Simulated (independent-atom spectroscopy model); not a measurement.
# X-ray fluorescence of KTh₂V₃O₁₂

Material: KTh₂V₃O₁₂, density 5.139 g/cm³ (from a DFT-relaxed cell). Calculated with the Sherman equation for a thick sample under monochromatic light: primary fluorescence only, ideal detector. Only a fixed set of main lines is modelled (Kα, Kβ; from Sc Lℓ, Lη, Lα, Lβ1-4,6,15, Lγ1-3; from Gd Mα and Mβ, which are rough), and Siegbahn partners within 80 eV are merged at their weighted mean. Lines under 1 keV or 0.3 % are left out.

Conditions: 59.54 keV photons, incidence 60°, take-off 40° from the surface.

```csv
energy (keV),assignment,relative intensity,depth (μm)
2.996,"Th Mα1,2",2.2,2.4
3.147,Th Mβ,1.7,2.7
4.950,"V Kα1,2",0.53,2.3
11.118,Th Lℓ,4.0,13
12.809,Th Lα2,9.6,19
12.968,Th Lα1,86.7,19
14.511,Th Lη,2.1,26
14.970,Th Lβ6,2.1,28
15.619,"Th Lβ2,15",31.1,30
15.641,Th Lβ4,14.9,31
16.202,Th Lβ1,100.0,33
16.426,Th Lβ3,7.8,17
18.980,Th Lγ1,16.9,25
19.304,Th Lγ2,3.4,26
19.505,Th Lγ3,3.7,27
```

The depth is the 1/e sampling depth of each line in this geometry.

No peak is listed for K, O: its lines are not excited, lie outside the range or fall under the cut.
